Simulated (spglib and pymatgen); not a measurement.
**WCl$_{6}$ structure problem**

WCl₆: trigonal, a = 6.2355 Å, b = 6.2355 Å, c = 17.0110 Å, α = 90.00°, β = 90.00°, γ = 120.00°.

**Question.** Give the spacings of the planes (120) and (-1 2 1) and the angle between them.

**Answer.** d(120) = 2.041 Å, d(-1 2 1) = 3.067 Å, angle between normals 49.9°; both lie in the zone [2 -1 4].

**Question.** Give the spacings of the planes (-2 0 3) and (212) and the angle between them.

**Answer.** d(-2 0 3) = 2.438 Å, d(212) = 1.985 Å, angle between normals 136.8°; both lie in the zone [-3 10 -2].

**Question.** Give the spacings of the planes (0 -2 3) and (3 0 -1) and the angle between them.

**Answer.** d(0 -2 3) = 2.438 Å, d(3 0 -1) = 1.790 Å, angle between normals 119.6°; both lie in the zone [296].

Coordinates from mp-571518 of the Materials Project (computed, not measured). (spglib and pymatgen; tolerance 0.01 Å.)
